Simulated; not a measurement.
## A decomposition energy, worked out: CsI2

Theory: DFT PBE, scalar-relativistic, plane waves, PAW. All cells share a 420 eV cutoff and Γ-centred k meshes spaced at most about 0.3 Å⁻¹ (about 0.25 or finer for metals, 2π included). No spin polarisation.

The zero of energy is the elements' standard structures at the same level; no fitted shifts are applied.

Temperature and zero-point effects are left out. These runs have no spin–orbit coupling, which can matter for I. A magnetic state wasn't ruled out in cells without spin, among them CsI2 Fd-3m. The reference form of I is held partly by dispersion forces, which this level lacks.

A trial structure of CsI2 (reached from: SmRu2 type (Fd-3m); relaxed: space group Fd-3m (No. 227), a = 10.556 Å) has a formation energy of -0.736 eV/atom. At its composition the lowest mixture among the elements and 4 reference phases computed alike (others may be missing) consists of these:

```
      phase             source  ΔE_f (eV/atom)
CsI (Fm-3m)  Materials Project          -1.572
CsI3 (Pnma)                COD          -0.846
```

Question: Write the balanced decomposition and find its energy per atom, per formula unit and per mole of formula units.

Answer: Balancing Cs and I gives 2 CsI2 → CsI + CsI3. The left side holds 6 atoms, and the products take 2/6 (CsI) and 4/6 (CsI3) of them. The mixture therefore lies at 2/6 × (-1.572) + 4/6 × (-0.846) = -1.088 eV/atom. The reaction energy is -1.088 − (-0.736) = -0.352 eV/atom. Times 3 atoms that is -1.056 eV per CsI2, and times 96.485 it is -102 kJ per mole of CsI2. Decomposition is downhill, so the trial structure is unstable against this mixture.
